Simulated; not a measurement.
A starting guess for ZrO$_{2}$:

```
CELL_PARAMETERS angstrom
      0.00000     2.53713     2.53713
      2.53713     0.00000     2.53713
      2.53713     2.53713     0.00000
ATOMIC_POSITIONS crystal
  Zr 0.00000 0.00000 0.00000
  O  0.25000 0.25000 0.25000
  O  0.75000 0.75000 0.75000
```

Problem. What pressure does plane-wave PAW r²SCAN find here?

Solution. 2.3 GPa.

Problem. Cell and atoms are relaxed under the start's symmetry. What changes?

Solution. The volume grows by 0.9 % and the energy changes by -1 meV/atom; space group Fm-3m. Structure at the end of this relaxation, on an 8×8×8 k-mesh:
```
CELL_PARAMETERS angstrom
      0.00000     2.54470     2.54470
      2.54470     0.00000     2.54470
      2.54470     2.54470     0.00000
ATOMIC_POSITIONS crystal
  Zr 0.00000 0.00000 0.00000
  O  0.25000 0.25000 0.25000
  O  0.75000 0.75000 0.75000
```

This is a known high-temperature phase of the composition, computed here at zero pressure and temperature. The cell was relaxed with r²SCAN under the symmetry of its start; its stability against distortions is not shown here. The run is not spin-polarised.

Potentials: the later of the program's two PAW sets.
